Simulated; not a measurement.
In plane-wave PAW PBE+D3(BJ), Cs in the fcc (Cu type) structure (Fm-3m) relaxes to a = 7.608 Å. Cs has 12 nearest neighbours from 5.38 Å (cuboctahedral).

Electronic character: metallic (no gap).

The workflow started from a Materials Project entry (that database holds measured and hypothetical structures alike); the Crystallography Open Database files this formula in space group No. 225, but the cells were not matched. It is not the phase usual at ambient conditions (space group No. 229). The cell was relaxed with PBE+D3(BJ) under the symmetry of its start; its stability against distortions is not shown here. The pairwise dispersion correction was not fitted to metals. Scalar-relativistic: spin–orbit coupling is off unless named, which matters more the heavier the elements.

Potentials: the later of the program's two PAW sets.
